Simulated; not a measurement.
NaInSe$_{2}$:
Space group R-3m, hexagonal axes (No. 166); a = b = 4.038 Å, c = 21.170 Å, α = β = 90.00°, γ = 120.00°

```csv
atom,site,symmetry,x,y,z
Na,3b,-3m,0.0000,0.0000,0.5000
Se,6c,3m,0.0000,0.0000,0.2598
In,3a,-3m,0.0000,0.0000,0.0000
```
(The calculation used a cell of 4 atoms; values per cell refer to that cell.)

Relaxed at zero pressure with PBE (plane waves, PAW).

The volume is raised by 3 % and shape and atoms relax at that volume. What pressure results, and how do the axes share the change?

-1.0 GPa; a 0.8 %, b 0.8 %, c 1.4 %; the energy rises by 2 meV/atom.

The gap sampled on the k-mesh is 0.98 eV before. And after?

0.88 eV.

Give the new structure.


Space group R-3m, hexagonal axes (No. 166); a = 4.0700 Å, b = 4.0700 Å, c = 21.4625 Å, α = 90.00°, β = 90.00°, γ = 120.00°

```json
[
 {"atom": "Na", "site": "3b", "symmetry": "-3m", "x": "0.0000", "y": "0.0000", "z": "0.5000"},
 {"atom": "Se", "site": "6c", "symmetry": "3m", "x": "0.0000", "y": "0.0000", "z": "0.2608"},
 {"atom": "In", "site": "3a", "symmetry": "-3m", "x": "0.0000", "y": "0.0000", "z": "0.0000"}
]
```

The phase is kept; no other phase was compared at this pressure.

The workflow started from an entry of the Crystallography Open Database (COD). Whether it is the stable phase at ambient conditions was not checked. The cell was relaxed with PBE under the symmetry of its start; whether a distortion lowers the energy is not shown. Scalar-relativistic: spin–orbit coupling is off unless named, which matters more the heavier the elements.

Potentials: the later of the program's two PAW sets.
